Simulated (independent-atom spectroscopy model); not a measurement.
# Microprobe k-ratios of TbO₂

Material: TbO₂, density 8.916 g/cm³ (from a cell in the Crystallography Open Database). k-ratios are calculated against notional pure-element standards by Monte Carlo with 8000 tracks; absorption is included, secondary fluorescence is not, and H to Be give no line. Absorption of lines under 1 keV comes from tables that are poor there, so their k-ratios are uncertain by tens of per cent; lines near an edge of the matrix are ill-defined too.

Input settings:

```yaml
task: "epma"
elements: ["Tb", "O"]
counts: [1, 2]
density: 8.916   # g/cm^3
beam_energy: 20.0   # keV
take_off_angle: 40   # deg
```

Beam 20 keV at normal incidence, take-off angle 40°.

```tsv
line	mass share (%)	k-ratio	k / mass fraction	escaping fraction	mean depth (nm)
Tb Lα	83.2	0.770	0.93	0.94	250
O Kα	16.8	0.0754	0.45	0.18	340
```

Run: 0.80 s of CPU time on 1 thread of Intel(R) Xeon(R) Processor @ 2.60GHz (shared host), peak memory 0.87 GiB. The time includes the standards where they had not yet been cached.
